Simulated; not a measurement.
**Ru as a free-standing sheet: computed properties**

Ru:
```xyz
1
Lattice="2.3791 0.0000 0.0000 0.0000 2.3791 0.0000 0.0000 0.0000 26.0000" Properties=species:S:1:pos:R:3 pbc="T T F"
Ru     0.0000     0.0000    13.0000
```
The layer is periodic in x and y and isolated along z.

Method: PBE (plane waves, PAW). Lattice and atoms are relaxed at this level; other levels are named.

### Structure

```yaml
In-plane lattice: a = 2.379 Å
distance_between_the_outermost_nuclei: 0.00 Å
```

### Electronic structure

```yaml
electronic_character: metallic
work_function: 5.47 eV
Gap with spin–orbit coupling: none
```

Space group P4/mmm (flat square-type). The layer was typed in or built on a layer type; whether it exists free-standing was not checked. It is flat by the symmetry kept. The cell was relaxed with PBE under the symmetry of its start; whether a distortion lowers the energy is not shown. The workflow began spin-polarised and lost its moments. The cell computed holds one magnetic atom, so no antiferromagnetic order was within reach. Scalar-relativistic: spin–orbit coupling is off unless named, which matters more the heavier the elements.

Potentials: the later of the program's two PAW sets.
